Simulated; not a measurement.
An unnamed-code run. Input:

Unnamed-code input:
```yaml
crystal:
  lattice:
    - [-4.8436274027, 4.8436274027, 2.3864368035]
    - [4.8436274027, -4.8436274027, 2.3864368035]
    - [4.8436274027, 4.8436274027, -2.3864368035]
  atoms:
    - { symbol: Mo, position: [0.3601512466, 0.3601512466, 0.1848763858] }
    - { symbol: Mo, position: [0.6398487534, 0.8247251392, 0.0] }
    - { symbol: Mo, position: [0.1752748608, 0.1752748608, 0.8151236142] }
    - { symbol: Mo, position: [0.8247251392, 0.6398487534, 0.0] }
    - { symbol: Mo, position: [0.5653330915, 0.5653330915, 0.5969812154] }
    - { symbol: Mo, position: [0.4346669085, 0.0316481239, 0.0] }
    - { symbol: Mo, position: [0.9683518761, 0.9683518761, 0.4030187846] }
    - { symbol: Mo, position: [0.0316481239, 0.4346669085, 0.0] }
    - { symbol: Mo, position: [0.5, 0.8549601298, 0.3549601298] }
    - { symbol: Mo, position: [0.1450398702, 0.5, 0.6450398702] }
    - { symbol: Mo, position: [0.5, 0.1450398702, 0.6450398702] }
    - { symbol: Mo, position: [0.8549601298, 0.5, 0.3549601298] }
    - { symbol: P, position: [0.0, 0.2916294393, 0.2916294393] }
    - { symbol: P, position: [0.7083705607, 0.0, 0.7083705607] }
    - { symbol: P, position: [0.0, 0.7083705607, 0.7083705607] }
    - { symbol: P, position: [0.2916294393, 0.0, 0.2916294393] }
kpoints:
  mp_grid: { grid: [10, 10, 10] }
  band_path:
    path:
      - [[0.0, 0.0, 0.0], [0.0, 0.0, 0.5], [-0.5, 0.5, 0.5], [0.0, 0.0, 0.0], [0.3106873858, 0.3106873858, -0.3106873858]]  # Γ-X-M-Γ-Z
      - [[-0.3106873858, 0.6893126142, 0.3106873858], [-0.5, 0.5, 0.5]]  # Z_0-M
      - [[0.0, 0.0, 0.5], [0.25, 0.25, 0.25], [0.0, 0.5, 0.0], [0.0, 0.0, 0.0]]  # X-P-N-Γ
    npoints: 8
basis: { xc_grid: 2 }
hamiltonian:
  xc: lda
  pseudopotentials: { kind: paw }
scf:
  n_extra_bands: 32
  convergence: { dr2_threshold: 0.0000000001 }
  occupations: { method: gaussian, width: 0.05 }
checkpoint: { write: metal.run }
output:
  forces: true
  stress: true
  eigenvalues: true
  cutoff_correction: 700 eV
  dos:
    e_range: [-15.0, 12.0]
    de: 0.05
    nscf_kmesh: { grid: [15, 15, 15] }
    projected: { site_lists: { cell: [Mo, P] } }
```

Output (shortened):

```
Pseudopotentials: kind: paw
Pseudopotential: Mo, paw, valence charge 14
Pseudopotential: P, paw, valence charge 5
Functional definition: SPW92
Crystal: 16 atoms, lattice volume = 223.950 Å³
Basis set: ecut = 420 eV, 4339 PW (Γ), exchange–correlation on 100×100×100 points (8 copies of the dense FFT grid, shifted against one another)
Bands: 126, of which v1, the nominal top of the filled ones, is band 94 counted from 1 (93 counted from 0)
Symmetry: 8 space group operations
Space group: I-42m (ITA 121), of the structure as read, at distance tolerance 6.1e-5 Å
k-points: 102 of 1000 (time reversal used)
PAW frozen core: Mo, regenerated for the run's functional, and the local potential with it
PAW frozen core: P, regenerated for the run's functional, and the local potential with it
Initial wavefunctions: pseudopotential atomic-orbital guess
Eigensolver: davidson
Functional: x = slater, c = lda
SCF iter   1: F=—  HF=-61024.929369 eV  |F-HF|=—  |Δ(HF+E_count)|=         —  Δρ=7.50e-3  dr2=7.18e-2  ethr=1.77e-3  ⟨swp⟩=5.3  Hψ=46892  notcnv=0  defer=881
all-band conjugate gradients solve this SCF's bands
preconditioner: auto → Kerker (q_TF=auto, 2.650 Å⁻¹)
SCF iter   2: F=—  HF=-61024.924983 eV  |F-HF|=—  |Δ(HF+E_count)|=   4.39e-3  Δρ=4.19e-3  dr2=2.39e-2  ethr=3.82e-5  ⟨swp⟩=1.4  Hψ=14829  notcnv=0  defer=1094
SCF iter   3: F=—  HF=-61024.922345 eV  |F-HF|=—  |Δ(HF+E_count)|=   2.64e-3  Δρ=3.99e-4  dr2=9.51e-4  ethr=1.27e-5  ⟨swp⟩=2.5  Hψ=14265  notcnv=0  defer=1094
SCF iter   4: F=—  HF=-61024.922220 eV  |F-HF|=—  |Δ(HF+E_count)|=   1.25e-4  Δρ=1.35e-4  dr2=1.28e-4  ethr=5.06e-7  ⟨swp⟩=2.5  Hψ=14147  notcnv=0  defer=1094
SCF iter   5: F=—  HF=-61024.922202 eV  |F-HF|=—  |Δ(HF+E_count)|=   1.86e-5  Δρ=2.52e-5  dr2=4.24e-6  ethr=6.83e-8  ⟨swp⟩=2.0  Hψ=14236  notcnv=0  defer=1094
SCF iter   6: F=—  HF=-61024.922474 eV  |F-HF|=—  |Δ(HF+E_count)|=   2.72e-4  Δρ=5.26e-6  dr2=1.61e-7  ethr=2.25e-9  ⟨swp⟩=2.0  Hψ=14531  notcnv=0  defer=1094
SCF iter   7: F=—  HF=-61024.922474 eV  |F-HF|=—  |Δ(HF+E_count)|=   1.75e-8  Δρ=8.71e-7  dr2=2.61e-9  ethr=8.55e-11  ⟨swp⟩=2.0  Hψ=14522  notcnv=0  defer=1094
SCF iter   8: F=—  HF=-61024.922474 eV  |F-HF|=—  |Δ(HF+E_count)|=  2.62e-10  Δρ=1.64e-7  dr2=1.37e-10  ethr=1.39e-12  ⟨swp⟩=2.0  Hψ=15062  notcnv=0  defer=1094
SCF iter   9: F=-61024.922474 eV  HF=-61024.922474 eV  |F-HF|=1.46e-11  |Δ(HF+E_count)|=  1.46e-11  Δρ=3.31e-8  dr2=2.75e-12  ethr=1.00e-12  ⟨swp⟩=8.2  Hψ=51509  notcnv=0
SCF 1 converged in 9 iterations: F = -61024.922474 eV  dr2 = 2.75e-12
NSCF: frozen V_eff on 67 k-points
NSCF: frozen V_eff on 288 k-points
SCF converged after 9 iterations
Free energy (F): -61024.922474 eV
Harris-Foulkes:  -61024.922474 eV  (|F-HF|=1.46e-11)
Internal energy: -61024.907110 eV  (E = F + TS)
E sigma→0 (E₀):  -61024.914792 eV
Entropy (-TS):   -0.015364 eV (-0.960 meV/atom)
Estimated correction to a cutoff of 700 eV: -0.007794 eV
Fermi energy:    20.572421 eV
--- Per-component energies (eV) ---
  E_band       = -490.840200
  E_kinetic    = 5637.243301
  E_local      = -10056.351833  (includes V_loc(G=0)·N_el)
  E_nonlocal   = 1913.677440
  E_hartree    = 3419.371143
  E_xc         = -2457.259893
  E_vxc        = -3018.200430  (∫ρ·V_xc dr)
  E_paw        = -39236.313330  (= ΣΔE_a)
  E_vpaw       = -1805.951305  (= ΣTr[D̂ρ^β])
  E_aug_tail   = 0.000362  (compensation charges beyond the density's cutoff)
  E_ewald      = -20251.417501
  E_core_change = 6.143201  (= ΣΔE_core)
  E_smearing   = -0.015364  (= −TS)
  E_closure    =  0.000000  (closes the sum)
  Σ components = -61024.922474   (vs F -61024.922474, Δ=0.00e0)
  [band-id]    e_kinetic+e_local+e_nonlocal+2·e_hartree+e_vxc+e_vpaw+e_augmentation_tail = -490.840179   (vs E_band -490.840200, Δ=2.17e-5)
--- Forces (eV/Å), atoms counted from 1 ---
  atom   1  Mo     0.00014266     0.00014266    -0.00061334
  atom   2  Mo     0.00014266    -0.00014266     0.00061334
  atom   3  Mo    -0.00014266    -0.00014266    -0.00061334
  atom   4  Mo    -0.00014266     0.00014266     0.00061334
  atom   5  Mo    -0.00020349    -0.00020349     0.00069870
  atom   6  Mo    -0.00020349     0.00020349    -0.00069870
  atom   7  Mo     0.00020349     0.00020349     0.00069870
  atom   8  Mo     0.00020349    -0.00020349    -0.00069870
  atom   9  Mo     0.00090062     0.00000000     0.00000000
  atom  10  Mo     0.00000000    -0.00090062     0.00000000
  atom  11  Mo    -0.00090062     0.00000000     0.00000000
  atom  12  Mo     0.00000000     0.00090062     0.00000000
  atom  13  P      0.00039075     0.00000000     0.00000000
  atom  14  P      0.00000000    -0.00039075     0.00000000
  atom  15  P     -0.00039075     0.00000000     0.00000000
  atom  16  P      0.00000000     0.00039075     0.00000000
  max |Σ_I F_I| component: 7.89e-17 eV/Å
--- Stress (GPa, compression-positive) ---
        0.012400       0.000000       0.000000
        0.000000       0.012400       0.000000
        0.000000       0.000000       0.012031
  P = ⅓ Tr σ = 0.0123 GPa (0.123 kbar)
  The stress holds the Pulay correction. Without it, at fixed plane waves, as pw.x and ABINIT print it: P = -0.0137 GPa
  The stress includes an estimate of the error left by incomplete SCF convergence (largest component  0.0000 GPa; it does not cover the PAW one-centre terms).
--- Band table (eV; the first three rows and the last of 102) ---
  k-point 0: bands = ["-40.4154", "-40.3068", "-40.2852", "-40.2481", "-40.2481", "-40.2464", "-40.2098", "-40.2082", "-40.1655", "-40.1655", "-40.1394", "-40.1394", "-15.0129", "-14.9619", "-14.9619", "-14.9367", "-14.8781", "-14.8686", "-14.8523", "-14.8523", "-14.7735", "-14.6883", "-14.6883", "-14.6311", "-14.5636", "-14.5629", "-14.5629", "-14.5005", "-14.4932", "-14.3936", "-14.3898", "-14.3731", "-14.3506", "-14.3506", "-14.3078", "-14.3038", "-14.2940", "-14.2816", "-14.2816", "-14.1834", "-14.1742", "-14.1742", "-14.0886", "-14.0886", "-13.9266", "-13.8437", "-13.7938", "-13.7938", "7.4545", "8.4971", "8.4971", "8.5439", "13.8810", "14.1313", "14.6022", "14.6022", "15.0058", "15.0666", "15.0666", "15.0730", "15.2725", "15.2725", "15.3478", "16.0979", "16.3338", "16.4833", "16.7748", "16.7818", "16.7818", "16.8109", "17.0480", "17.1649", "17.2713", "17.2713", "17.3294", "17.7057", "17.7214", "17.8044", "17.8044", "18.0960", "18.0960", "18.2549", "18.5712", "18.7388", "19.0422", "19.0422", "19.0694", "19.4211", "19.4211", "19.4894", "20.1808", "20.4473", "20.6292", "20.7213", "20.7213", "21.0445", "21.1128", "21.1781", "21.1781", "21.1789", "21.4797", "21.4797", "21.7574", "22.0414", "22.0414", "22.3256", "22.5173", "22.8822", "22.8822", "23.0586", "23.2024", "23.3022", "23.3022", "23.3487", "23.4539", "23.7351", "23.7838", "23.7838", "24.2951", "24.2951", "24.5627", "24.6571", "24.6571", "24.7287", "24.7455", "26.5205"]
  k-point 1: bands = ["-40.4135", "-40.3085", "-40.2874", "-40.2518", "-40.2453", "-40.2424", "-40.2128", "-40.2091", "-40.1658", "-40.1629", "-40.1394", "-40.1389", "-15.0187", "-14.9636", "-14.9612", "-14.9337", "-14.8707", "-14.8641", "-14.8615", "-14.8534", "-14.7859", "-14.6939", "-14.6802", "-14.6128", "-14.5772", "-14.5665", "-14.5401", "-14.5023", "-14.5017", "-14.4026", "-14.3930", "-14.3753", "-14.3581", "-14.3274", "-14.3101", "-14.3031", "-14.3020", "-14.2778", "-14.2722", "-14.1842", "-14.1721", "-14.1697", "-14.0956", "-14.0873", "-13.9224", "-13.8450", "-13.8032", "-13.7941", "7.4780", "8.4752", "8.5007", "8.5470", "13.8801", "14.1242", "14.5813", "14.5930", "14.8632", "15.0430", "15.0737", "15.1822", "15.2419", "15.2824", "15.3504", "16.1514", "16.3580", "16.4545", "16.6250", "16.7675", "16.7918", "16.9860", "17.0166", "17.1082", "17.2323", "17.3590", "17.3807", "17.6702", "17.6854", "17.8457", "17.8603", "18.0784", "18.1265", "18.2659", "18.5596", "18.7991", "18.9999", "19.0616", "19.0888", "19.3861", "19.4492", "19.4863", "20.2014", "20.4176", "20.5823", "20.6553", "20.7411", "20.8096", "21.1057", "21.1658", "21.2164", "21.3543", "21.5274", "21.5516", "21.7198", "22.0572", "22.0991", "22.3117", "22.5299", "22.7183", "22.9260", "23.1101", "23.1359", "23.2483", "23.3907", "23.4780", "23.4850", "23.7280", "23.7994", "23.8361", "24.0642", "24.2750", "24.4492", "24.5856", "24.6303", "24.8069", "25.2124", "26.3713"]
  k-point 2: bands = ["-40.4081", "-40.3163", "-40.2879", "-40.2557", "-40.2401", "-40.2378", "-40.2229", "-40.2081", "-40.1666", "-40.1577", "-40.1394", "-40.1373", "-15.0322", "-14.9641", "-14.9588", "-14.9255", "-14.8989", "-14.8589", "-14.8489", "-14.8341", "-14.8085", "-14.7096", "-14.6754", "-14.5990", "-14.5746", "-14.5499", "-14.5340", "-14.5073", "-14.4983", "-14.4148", "-14.3904", "-14.3804", "-14.3756", "-14.3261", "-14.3146", "-14.2933", "-14.2892", "-14.2642", "-14.2598", "-14.1856", "-14.1677", "-14.1623", "-14.1130", "-14.0834", "-13.9119", "-13.8491", "-13.8290", "-13.7947", "7.5456", "8.4117", "8.5104", "8.5552", "13.8676", "14.1205", "14.5300", "14.5528", "14.7314", "14.9521", "15.1020", "15.1185", "15.3033", "15.3104", "15.3688", "16.2542", "16.3583", "16.4390", "16.5266", "16.7503", "16.8266", "16.9238", "17.0969", "17.1468", "17.2215", "17.4107", "17.4743", "17.6187", "17.6261", "17.9165", "17.9180", "18.1206", "18.1334", "18.4092", "18.4800", "18.7953", "18.9509", "19.1288", "19.2127", "19.2834", "19.4953", "19.5279", "20.2218", "20.3389", "20.3693", "20.5410", "20.7231", "20.7905", "21.1339", "21.1404", "21.2621", "21.2837", "21.6393", "21.6565", "21.7310", "22.1521", "22.2300", "22.2894", "22.3881", "22.6221", "22.9426", "23.0709", "23.1586", "23.2546", "23.4580", "23.5459", "23.6037", "23.6911", "23.8204", "23.9235", "23.9467", "24.2521", "24.3830", "24.6199", "24.6324", "24.9507", "25.7358", "26.0448"]
  k-point 101: bands = ["-40.3511", "-40.3275", "-40.3275", "-40.2998", "-40.2457", "-40.2377", "-40.2068", "-40.2068", "-40.1651", "-40.1456", "-40.1321", "-40.1321", "-15.0871", "-14.9800", "-14.9775", "-14.9473", "-14.9412", "-14.9090", "-14.7712", "-14.7712", "-14.7474", "-14.7410", "-14.7410", "-14.5594", "-14.5594", "-14.5092", "-14.5060", "-14.4532", "-14.4532", "-14.4412", "-14.4380", "-14.3939", "-14.3518", "-14.3518", "-14.3015", "-14.2965", "-14.2965", "-14.2655", "-14.2478", "-14.1423", "-14.1372", "-14.1372", "-14.1311", "-14.0533", "-13.9055", "-13.9055", "-13.8681", "-13.8681", "8.1532", "8.2695", "8.2695", "8.5266", "13.7902", "13.7902", "13.9449", "14.3986", "14.4220", "14.6046", "14.6046", "15.4088", "15.5523", "15.6416", "15.6416", "15.8707", "16.3725", "16.6228", "16.6228", "16.7301", "16.7863", "17.0020", "17.2769", "17.3206", "17.3206", "17.5829", "17.5829", "17.6397", "17.7793", "17.7891", "17.7891", "17.9907", "18.6740", "18.7778", "18.8591", "18.9033", "18.9033", "18.9734", "19.3361", "19.3361", "19.5519", "19.6024", "19.9626", "20.1812", "20.2872", "20.5914", "20.6179", "20.6179", "20.9092", "21.1531", "21.2213", "21.2213", "21.6541", "21.8440", "21.8440", "21.9685", "22.3035", "22.4474", "22.4474", "22.6656", "22.7782", "22.7782", "22.7959", "23.1421", "23.5842", "23.6165", "23.6513", "23.6513", "24.2806", "24.2806", "24.5092", "24.5703", "24.7227", "24.7227", "25.2734", "25.7659", "25.7921", "25.7921"]
  band table: 126 of 126 bands, residual norms ≤ 1.0e-3 eV
```

Cost: very roughly 21 core-minutes on shared cores.

The workflow started from an entry of the Crystallography Open Database (COD, 173 K). Whether it is the stable phase at ambient conditions was not checked. Symmetry was held in the LDA relaxation; its stability against distortions is not shown here. No spin polarisation was allowed. Spin–orbit coupling is left out wherever it is not named.

Potentials: the later of the program's two PAW sets.

The unnamed code is a plane-wave DFT program.
